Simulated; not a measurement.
The numbers come from plane-wave PAW DFT: r2SCAN, no spin polarisation, 500 eV, 9×9×9 Γ-centred k points, fermi-dirac occupations (width 0.1 eV). Nothing was relaxed.

Computed maps in the lattice plane spanned by b (left to right, 3.79 Å, 11 points from zero) and c (bottom to top, 3.79 Å, 11 points from zero), 90° apart, at height 0.000 along a. The fields are smooth PAW ones with compensation charges, not the true ones near nuclei.

Valence density. Digits on a logarithmic scale: 0 up to 0.03 e/Å³, each further digit a factor of 1.6, 9 from 1.3 e/Å³ up:
```
99855555589
98655665568
55567887655
45579999755
45689999865
45689999865
45579999755
55567887655
98655665568
99855555589
99954444599
```

ELF. Ten even steps from '0' (0.01) to '9' (0.77):
```
48512332158
75123333215
01234554321
22347997432
33359999533
33359999533
22347997432
01234554321
75123333215
48512332158
04702332074
```

The cell is TiRh3. Which atoms lie within 0.2 Å of this plane, and where (fractions of b and c)?

Rh at (0.50, 0.50), Ti at (0.00, 0.00). The whole cell:
```xyz
4
Lattice="3.7907 0.0000 0.0000 0.0000 3.7907 0.0000 0.0000 0.0000 3.7907" Properties=species:S:1:pos:R:3 pbc="T T T"
Rh    0.0000    1.8953    1.8953
Rh    1.8953    0.0000    1.8953
Rh    1.8953    1.8953    0.0000
Ti    0.0000    0.0000    0.0000
```

Origin: a known structure type with other elements, at an estimated volume, so it need not be a known compound.

The run behind this (4 atoms in its input) took 31 s on one thread (processor not recorded). The program was a development build.
